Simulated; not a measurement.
TaAl:
```xyz
2
Lattice="3.1962 0.0000 0.0000 0.0000 3.1962 0.0000 0.0000 0.0000 3.1962" Properties=species:S:1:pos:R:3 pbc="T T T"
Ta     0.0000     0.0000     0.0000
Al     1.5981     1.5981     1.5981
```

Relaxed with PBEsol. Special points in fractions of this cell's reciprocal vectors: Γ (0.000, 0.000, 0.000); X (0.000, 0.500, 0.000); M (0.500, 0.500, 0.000); R (0.500, 0.500, 0.500).

### Question
List the band energies nearest the Fermi level at these points for plane-wave PAW PBEsol with spin–orbit coupling.

### Answer
In eV from the Fermi level; about four levels below and three above (degenerate sets whole), none deeper than 8.9 eV; points with the same levels are listed once.

```csv
k,below,above
Γ,-2.71 -2.71 -2.71 -2.71,2.45 2.45 2.45 2.45
X,-0.52 -0.52 -0.31 -0.31,3.09 3.09 4.70 4.70
M,-2.40 -2.40 -1.74 -1.74,0.37 0.37 0.58 0.58
R,-4.37 -4.37 -4.37 -4.37 -4.24 -4.24,0.06 0.06 2.11 2.11
```

Space group Pm-3m (CsCl type). The start of the workflow was typed in or built on a structure type; neither database checked (COD, Materials Project) lists it. Its standing as an ambient phase is unchecked. The cell was relaxed with PBEsol under the symmetry of its start. At this level the phase is mechanically unstable. The run is not spin-polarised.

Potentials: the earlier of the program's two PAW sets. The files were generated under PBE; for other functionals the program regenerates the frozen cores, and for LDA and PBEsol the local potential too.
